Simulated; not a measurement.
Values for one crystal, relaxed and computed with plane-wave PAW PBE+D3(BJ); other levels are named.

- Volume per atom: 25.25 Å³
- Electronic character: metallic (no gap)
- Formation energy from the elements (no fitted shifts): 0.42 eV/atom
- Gap with spin–orbit coupling: none (metallic)
- Density of states at the Fermi level: 0.54 states/eV per atom (mean over ±0.08 eV)

Which compound is it?
A) CuI2, P4/mmm (Cu on 1a, I on 2f)
B) SiTe, P4/nmm (Si on 2c, Te on 2a)
C) Si2Ni, P6/mmm (Ni on 1a, Si on 2d)
D) SnO, P4/nmm (Sn on 2c, O on 2a)

B, SiTe, P4/nmm (Si on 2c, Te on 2a)

The start of the workflow was typed in or built on a structure type; neither database checked (COD, Materials Project) lists it. Whether it is the stable phase at ambient conditions was not checked. Symmetry was held in the PBE+D3(BJ) relaxation; its stability against distortions is not shown here. The volume moved by -15 % from the start of the relaxation. Its formation energy is positive at this level, so the cell may be metastable or incomplete. The references are the lowest solids computed at this level, not always the standard phases. Spin–orbit coupling is left out wherever it is not named.

Potentials: the later of the program's two PAW sets.
